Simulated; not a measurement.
BeF2:
```yaml
crystal:
  lattice:
    - [4.75655, 0.00000, 0.00000]
    - [-2.37828, 4.11930, 0.00000]
    - [0.00000, 0.00000, 5.20601]
  atoms:
    - { symbol: Be, position: [0.46982, 0.00000, 0.33333] }
    - { symbol: Be, position: [0.00000, 0.46982, 0.66667] }
    - { symbol: Be, position: [0.53018, 0.53018, 0.00000] }
    - { symbol: F, position: [0.41512, 0.26791, 0.21428] }
    - { symbol: F, position: [0.73209, 0.14721, 0.54761] }
    - { symbol: F, position: [0.85279, 0.58488, 0.88094] }
    - { symbol: F, position: [0.26791, 0.41512, 0.78572] }
    - { symbol: F, position: [0.14721, 0.73209, 0.45239] }
    - { symbol: F, position: [0.58488, 0.85279, 0.11906] }
```

Relaxed with PBEsol. Special points in fractions of this cell's reciprocal vectors: Γ (0.000, 0.000, 0.000); M (0.500, 0.000, 0.000); K (0.333, 0.333, 0.000); A (0.000, 0.000, 0.500); L (0.500, 0.000, 0.500); H (0.333, 0.333, 0.500).

### Question
List the band energies nearest the valence-band maximum at these points for plane-wave PAW PBEsol.

### Answer
In eV from the valence-band maximum; about four levels below and three above (degenerate sets whole), none deeper than 8.9 eV; points with the same levels are listed once.

```json
[
 {"k": "Γ", "below": "-0.58 -0.58 -0.37 -0.16 -0.16", "above": "8.38 12.93 12.93"},
 {"k": "M", "below": "-0.50 -0.40 -0.16 -0.02", "above": "10.83 11.01 13.33"},
 {"k": "K", "below": "-0.63 -0.63 -0.23 -0.23 0.00", "above": "11.49 11.49 11.59"},
 {"k": "A", "below": "-0.65 -0.15 -0.15 -0.08", "above": "10.13 10.13 13.55"},
 {"k": "L", "below": "-0.48 -0.47 -0.30 -0.07", "above": "11.97 12.09 12.18"},
 {"k": "H", "below": "-0.51 -0.51 -0.38 -0.31 -0.31", "above": "12.36 12.36 12.47"}
]
```

Space group P3_121. The workflow started from a Materials Project entry (that database holds measured and hypothetical structures alike); the Crystallography Open Database files this formula in space group No. 152, but the cells were not matched. Its standing as an ambient phase is unchecked. The cell was relaxed with PBEsol under the symmetry of its start; whether a distortion lowers the energy is not shown.

Potentials: the earlier of the program's two PAW sets. The files were generated under PBE; for other functionals the program regenerates the frozen cores, and for LDA and PBEsol the local potential too.
